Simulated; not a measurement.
# Data sheet: InRu₃N (DFT)

InRu₃N:
```cif
data_InNRu3
_chemical_formula_sum 'In1 Ru3 N1'
_space_group_name_H-M_alt 'Pm-3m'
_space_group_IT_number 221
_space_group_name_Hall '-P 4 2 3'
_cell_length_a 4.03663
_cell_length_b 4.03663
_cell_length_c 4.03663
_cell_angle_alpha 90.000
_cell_angle_beta 90.000
_cell_angle_gamma 90.000
loop_
_atom_site_label
_atom_site_type_symbol
_atom_site_symmetry_multiplicity
_atom_site_Wyckoff_symbol
_atom_site_fract_x
_atom_site_fract_y
_atom_site_fract_z
_atom_site_occupancy
In1 In 1 a 0.00000 0.00000 0.00000 1
Ru1 Ru 3 c 0.00000 0.50000 0.50000 1
N1 N 1 b 0.50000 0.50000 0.50000 1
```

Space group Pm-3m (No. 221), anti-perovskite; conventional cell a = b = c = 4.037 Å, α = β = γ = 90.00°.

Method: plane-wave PAW PBEsol. The cell and atoms are relaxed at this level. Other levels are named where they apply.

**Cell and energy**

- Volume per atom = 13.15 Å³
- Density = 10.91 g/cm³
- Formation energy from the elements (no fitted shifts) = 44 meV/atom

**Electronic structure**

Electronic character: metallic (no gap)
Density of states at the Fermi level: 0.58 states/eV per atom (mean over ±0.08 eV)
Gap with spin–orbit coupling: none (metallic)

**Magnetism**

* **Magnetic order**: non-magnetic (starting moments vanished)

**Mechanics**

* **Bulk modulus (Birch–Murnaghan fit)**: 267 GPa
* **Pressure derivative B′**: 4.8
* **Elastic constants (relaxed ions, GPa)**: C11 = 438, C12 = 182, C44 = 124
* **Mechanical stability**: stable (all eigenvalues of C positive)
* **Hill bulk and shear moduli**: 267 and 126 GPa
* **Young's modulus**: 326 GPa
* **Poisson's ratio**: 0.30
* **Debye temperature from the elastic constants**: 478 K

**Phonons**

Highest zone-centre frequency: 286 cm⁻¹
Zone-centre stability: no imaginary mode at Γ

The start of the workflow was typed in or built on a structure type; neither database checked (COD, Materials Project) lists it. Its standing as an ambient phase is unchecked. Symmetry was held in the PBEsol relaxation. The workflow began spin-polarised and lost its moments. As this level gives no gap, shear constants depend on the k-mesh and smearing (Fermi–Dirac, 0.1 eV here). As this level gives no gap, phonon frequencies hold no LO–TO term and depend on the k-mesh and smearing (Fermi–Dirac, 0.1 eV here). The references are the lowest solids computed at this level, not always the standard phases (solids in place of the gases). Spin–orbit coupling is left out wherever it is not named.

Potentials: the earlier of the program's two PAW sets. The files were generated under PBE; for other functionals the program regenerates the frozen cores, and for LDA and PBEsol the local potential too.
